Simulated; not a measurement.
Input:

MoSe2 (2H-MoS2 type, space group P6_3/mmc)

```
CELL_PARAMETERS angstrom
      3.30541     0.00000     0.00000
     -1.65270     2.86257     0.00000
      0.00000     0.00000    13.09573
ATOMIC_POSITIONS crystal
  Mo 0.33333 0.66667 0.25000
  Mo 0.66667 0.33333 0.75000
  Se 0.33333 0.66667 0.62344
  Se 0.66667 0.33333 0.12344
  Se 0.66667 0.33333 0.37656
  Se 0.33333 0.66667 0.87656
```

This relaxed cell (volume V₀) is scaled evenly in all directions, its shape held. The atoms relax within the cell's symmetry.

These are r2SCAN+rVV10 (plane waves to 500 eV, PAW, scalar-relativistic) values and carry that method's errors. k mesh 11×11×3 (Γ-centred), Fermi-Dirac smearing 0.05 eV. E stands for the smeared free energy. Stress and pressure are positive under compression. With the shape held, the modulus is that of even scaling; a crystal free to change shape is softer. MoSe2 is run without spin polarisation. MoSe2 was relaxed with its symmetry unable to fall. The zero of ΔE is the relaxed starting cell.

The scan covers V/V₀ from 0.940 to 1.060 in 13 points.

Question: What bulk modulus at fixed cell shape B₀ follows from a third-order Birch-Murnaghan fit?

Answer: 61.6 GPa.

Question: What is the fitted pressure derivative B₀′?

Answer: 4.4.

(Under strain, the slope of the energy per volume gives the stress and its curvature an elastic modulus.)
